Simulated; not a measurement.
This is a known allotrope of Hf, reached from a generated start. Known forms of Hf include space group No. 194.

A relaxed structure of Hf. Calculation: r2SCAN (plane waves to 500 eV, PAW, scalar-relativistic).

```xyz
1
Lattice="-1.7695 1.7695 1.7695 1.7695 -1.7695 1.7695 1.7695 1.7695 -1.7695" Properties=species:S:1:pos:R:3 pbc="T T T"
Hf     0.0000     0.0000     0.0000
```

Task: Determine the symmetry and give the standard cell with its independent sites.

Result: Space group Im-3m (No. 229); a = 3.5389 Å, b = 3.5389 Å, c = 3.5389 Å, α = 90.00°, β = 90.00°, γ = 90.00°

```
atom  site  symmetry       x       y       z
----  ----  --------  ------  ------  ------
Hf      2a      m-3m  0.0000  0.0000  0.0000
```

This is the bcc (W type).

Task: Give the shortest distances between elements (the closest pairs, up to four, under 3.6 Å).

Result: Hf–Hf 3.06 Å.

```json
{
  "volume_per_atom": "22.16 Å³",
  "band_gap": "zero (metallic)",
  "Density of states at the Fermi level": "about 1.6 states/eV/atom (0.05 eV Fermi–Dirac broadening, 18×18×18 k-mesh)"
}
```

No spin polarisation in the result.

The run could not lose the symmetry of its start.
